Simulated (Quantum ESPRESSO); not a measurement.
RbBH4, space group F-43m (No. 216):

```
CELL_PARAMETERS angstrom
      0.00000     3.45324     3.45324
      3.45324     0.00000     3.45324
      3.45324     3.45324     0.00000
ATOMIC_POSITIONS crystal
  Rb 0.00000 0.00000 0.00000
  B  0.50000 0.50000 0.50000
  H  0.60576 0.60576 0.60576
  H  0.18271 0.60576 0.60576
  H  0.60576 0.60576 0.18271
  H  0.60576 0.18271 0.60576
```
The cell was made here from a computed Materials Project entry: H3 and its equivalents moved by 0.04 Å along (0.58, 0.58, 0.58), space group kept. The parent is RbBH4 in F-43m; whether this form has been observed was not checked. Stability against distortions was not tested.

```tsv
site	Wyckoff letter	site symmetry
Rb	a	-43m
B	b	-43m
H	e	3m
```

Cores are frozen. Against all-electron runs on small test molecules, this scheme's |Vzz| missed by −3 to +1 % on H.

Problem. Where does symmetry force the field gradient to vanish or to be axial, and what does a PBE PAW density (pw.x of a modified build of Quantum ESPRESSO, JTH datasets) with the all-electron reconstruction of Petrilli and co-workers give?

Solution. 
```csv
site,by symmetry,Vzz (a.u.),η_Q
Rb,vanishes (cubic site),0,–
B,vanishes (cubic site),0,–
H,"axial, η = 0 (an axis of order 3 or more)",0.148,0.00
```
